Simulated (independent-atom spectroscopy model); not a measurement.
# X-ray reflectivity of Ru / InP / AlN / Ga₂O₃ / SrTiO₃

Model calculation of the specular X-ray reflectivity by Parratt recursion with Névot-Croce roughness and Henke factors; no beam divergence or background; θ is the grazing angle of incidence, not 2θ. Photon energy 8047.8 eV; layers from the top.

```csv
layer,density (g/cm³),thickness (nm),roughness of its top (nm)
Ru,11.39,1.83,0.35
InP,4.65,1.65,0.51
AlN,3.19,5.15,0.38
Ga₂O₃,5.5,1.81,0.6
SrTiO₃,5.12,substrate,0.38
```

```tsv
θ (°)	log₁₀ R
0.1	-0.02
0.15	-0.03
0.2	-0.05
0.25	-0.07
0.3	-0.18
0.35	-1.23
0.4	-1.04
0.45	-1.02
0.5	-1.07
0.55	-1.18
0.6	-1.32
0.65	-1.49
0.7	-1.66
0.75	-1.83
0.8	-1.95
0.85	-2.03
0.9	-2.07
0.95	-2.12
1	-2.18
1.05	-2.26
1.1	-2.37
1.15	-2.51
1.2	-2.66
1.25	-2.81
1.3	-2.93
1.35	-3.01
1.4	-3.07
1.45	-3.11
1.5	-3.17
1.55	-3.24
1.6	-3.34
1.65	-3.46
1.7	-3.59
1.75	-3.71
1.8	-3.82
1.85	-3.90
1.9	-3.97
1.95	-4.04
2	-4.12
2.05	-4.21
```

The reflectivity stays below one half from 0.35° on. Away from its ends the grid shows 1 minimum deeper than 0.02 in log₁₀ R, and log₁₀ R is -4.2 at 2.05°.
